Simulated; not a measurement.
LiGaO$_{2}$:
```
LiGaO2
1.0
    1.47321     0.85056     4.87482
   -1.47321     0.85056     4.87482
    0.00000    -1.70112     4.87482
Ga Li O
1 1 2
Cartesian
  0.00000   0.00000   0.00000
  0.00000   0.00000   7.31223
  0.00000   0.00000   3.77811
  0.00000   0.00000  10.84636
```

Relaxed with PBE. Special points in fractions of this cell's reciprocal vectors: Γ (0.000, 0.000, 0.000); T (0.500, 0.500, 0.500); H2 (0.813, 0.187, 0.500); H0 (0.500, -0.187, 0.187); L (0.500, 0.000, 0.000); S0 (0.343, -0.343, 0.000); S2 (0.657, 0.000, 0.343); F (0.500, 0.000, 0.500).

**Question.** List the band energies nearest the valence-band maximum at these points for PBE (plane waves, PAW).

**Answer.** In eV from the valence-band maximum; about four levels below and three above (degenerate sets whole), none deeper than 8.9 eV; points with the same levels are listed once.

```csv
k,below,above
Γ,-0.38 -0.38 -0.21 -0.19 -0.19,3.77 6.83 12.48
T,-0.45 -0.45 -0.13 -0.13,4.89 7.12 12.42
H2,-3.49 -2.67 -0.72 -0.69,7.52 10.10 10.35
L,-1.96 -1.90 -1.28 -0.45,6.71 9.26 10.72
S0,-3.55 -2.76 -0.72 -0.69,7.58 10.10 10.44
F,-2.11 -1.73 -0.15 -0.12,6.65 7.13 11.79
```

Space group R-3m. A made-up cell: these elements were put on the sites of a structure type; the Crystallography Open Database copy checked does not list it. COD files the formula under space group No. 33, so this cell is another polymorph or a model. Its standing as an ambient phase is unchecked. The cell was relaxed with PBE under the symmetry of its start; whether a distortion lowers the energy is not shown. Scalar-relativistic: spin–orbit coupling is off unless named, which matters more the heavier the elements.

Potentials: the later of the program's two PAW sets.
